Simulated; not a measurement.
Input and command of a calculation (plane waves; scalar-relativistic PAW potentials unless the input names others):

```yaml
crystal:
  lattice:
    - [8.657621088, 0.0, 0.0]
    - [-4.328810544, 7.4977197985, 0.0]
    - [0.0, 0.0, 5.6402984375]
  atoms:
    - { symbol: Zr, position: [1.0, 0.0, 0.5] }
    - { symbol: Zr, position: [1.0, 0.0, 0.0] }
    - { symbol: Br, position: [0.7316087222, 0.0, 0.75] }
    - { symbol: Br, position: [0.7316087222, 0.7316087222, 0.25] }
    - { symbol: Br, position: [0.2683912778, 1.0, 0.25] }
    - { symbol: Br, position: [0.2683912778, 0.2683912778, 0.75] }
    - { symbol: Br, position: [0.0, 0.7316087222, 0.75] }
    - { symbol: Br, position: [1.0, 0.2683912778, 0.25] }
    - { symbol: Zn, position: [0.3333333333, 0.6666666667, 0.0] }
    - { symbol: Zn, position: [0.6666666667, 0.3333333333, 0.0] }
    - { symbol: Zn, position: [0.6666666667, 0.3333333333, 0.5] }
    - { symbol: Zn, position: [0.3333333333, 0.6666666667, 0.5] }
basis:
  ecutwfc: "22.0 Ry"
  ecutrho_ratio: 6
kpoints:
  mp_grid: { grid: [6, 6, 6] }
hamiltonian:
  xc: pbe
  dispersion: d3bj
scf:
  occupations: { method: gaussian, width: 0.1 }
output:
  forces: true
  eigenvalues: true
  stress: true
```

```bash
dft run input.yaml --threads 2 --pin off --max-ram 5120MiB --backend cpu --events-out ev --progress --plain --runs-dir out
```

Abridged log:
```
Warning: basis.ecutwfc = 299.32524870 eV is below the records' recommended 420 eV, and the density's cutoff is lower with it unless basis.ecutrho_ratio is high enough to keep the records' density cutoff: compare with a run at a higher cutoff
Basis set: ecut = 299.32524870 eV, 4287 PW (Γ), exchange–correlation on 120×120×80 points (8 copies of the dense FFT grid, shifted against one another)
Bands: 69, of which v1, the nominal top of the filled ones, is band 57 counted from 1 (56 counted from 0)
Symmetry: 24 space group operations
k-points: 28 of 216
SCF iter   1: F=—  HF=-38352.497155 eV  |F-HF|=—  |Δ(HF+E_count)|=         —  Δρ=4.96e-3  dr2=1.49e-1  ethr=1.77e-3  ⟨swp⟩=7.5  Hψ=8539  notcnv=0
SCF iter   2: F=—  HF=-38352.532156 eV  |F-HF|=—  |Δ(HF+E_count)|=   3.50e-2  Δρ=8.29e-3  dr2=1.46e-1  ethr=1.30e-4  ⟨swp⟩=2.2  Hψ=3912  notcnv=0  defer=127
SCF iter   3: F=—  HF=-38352.482430 eV  |F-HF|=—  |Δ(HF+E_count)|=   4.97e-2  Δρ=4.98e-3  dr2=5.84e-2  ethr=1.28e-4  ⟨swp⟩=2.0  Hψ=3098  notcnv=0  defer=127
SCF iter   4: F=—  HF=-38352.456043 eV  |F-HF|=—  |Δ(HF+E_count)|=   2.64e-2  Δρ=1.06e-3  dr2=2.81e-3  ethr=5.12e-5  ⟨swp⟩=2.0  Hψ=3333  notcnv=0  defer=49
automatic band count: iteration 4 solves 67 bands in place of 69: the levels show a gap, and the empty bands left out lie too high to hold charge; the band table lists the bands solved (type scf.n_extra_bands for more)
SCF iter   5: F=—  HF=-38352.454788 eV  |F-HF|=—  |Δ(HF+E_count)|=   1.26e-3  Δρ=1.67e-4  dr2=8.49e-5  ethr=2.47e-6  ⟨swp⟩=2.0  Hψ=2961  notcnv=0  defer=32
automatic band count: iteration 5 solves 66 bands in place of 67: the levels show a gap, and the empty bands left out lie too high to hold charge; the band table lists the bands solved (type scf.n_extra_bands for more)
SCF iter   6: F=—  HF=-38352.454763 eV  |F-HF|=—  |Δ(HF+E_count)|=   2.59e-5  Δρ=2.78e-5  dr2=1.94e-6  ethr=7.44e-8  ⟨swp⟩=2.1  Hψ=2990  notcnv=0  defer=32
SCF iter   7: F=—  HF=-38352.454764 eV  |F-HF|=—  |Δ(HF+E_count)|=   1.01e-6  Δρ=6.82e-6  dr2=1.65e-7  ethr=1.71e-9  ⟨swp⟩=2.0  Hψ=3008  notcnv=0  defer=32
SCF iter   8: F=-38352.454764 eV  HF=-38352.454764 eV  |F-HF|=4.88e-9  |Δ(HF+E_count)|=   1.44e-7  Δρ=1.20e-6  dr2=3.21e-9  ethr=8.77e-11  ⟨swp⟩=9.4  Hψ=7584  notcnv=0
SCF 1 converged in 8 iterations: F = -38352.454764 eV  dr2 = 3.21e-9
SCF converged after 8 iterations
Free energy (F): -38352.454764 eV
Harris-Foulkes:  -38352.454764 eV  (|F-HF|=4.88e-9)
Internal energy: -38352.439099 eV  (E = F + TS)
E sigma→0 (E₀):  -38352.446932 eV
Entropy (-TS):   -0.015664 eV (-1.305 meV/atom)
Fermi energy:    5.402820 eV
  E_disp       = -2.930550  (pairwise vdW)
--- Forces (eV/Å), atoms counted from 1 ---
  atom   1  Zr     0.00000000     0.00000000     0.00000000
  atom   2  Zr     0.00000000     0.00000000     0.00000000
  atom   3  Br     0.00985723     0.00000000     0.00000000
  atom   4  Br     0.00492861     0.00853661     0.00000000
  atom   5  Br    -0.00985723     0.00000000     0.00000000
  atom   6  Br    -0.00492861    -0.00853661     0.00000000
  atom   7  Br    -0.00492861     0.00853661     0.00000000
  atom   8  Br     0.00492861    -0.00853661     0.00000000
  atom   9  Zn     0.00000000     0.00000000     0.00000000
  atom  10  Zn     0.00000000     0.00000000     0.00000000
  atom  11  Zn     0.00000000     0.00000000     0.00000000
  atom  12  Zn     0.00000000     0.00000000     0.00000000
--- Stress (GPa, compression-positive) ---
        0.025303       0.000000       0.000000
        0.000000       0.025303       0.000000
        0.000000       0.000000      -0.040939
  P = ⅓ Tr σ = 0.0032 GPa (0.032 kbar)
```

Apart from outputs, empty bands and the relaxation, which only the reference makes, the input differs from a reference run on usual settings in basis.ecutwfc: 420 → "22.0 Ry"; basis.ecutrho_ratio: not typed → 6. The reference, at the same geometry, ended its own course with pressure -0.04 GPa, largest force 0.016 eV/Å, no gap on the mesh. This run converged in 8 SCF iterations with an energy at zero smearing 47.75 meV/atom above the reference's, pressure 0.00 GPa, largest force 0.010 eV/Å, no gap on the mesh. Its cutoff is looser than usual, and the result moved.

The run took 8.2 s on 2 threads of INTEL(R) XEON(R) PLATINUM 8581C CPU @ 2.30GHz (Emerald Rapids), with other jobs on the host, peak memory 0.83 GiB.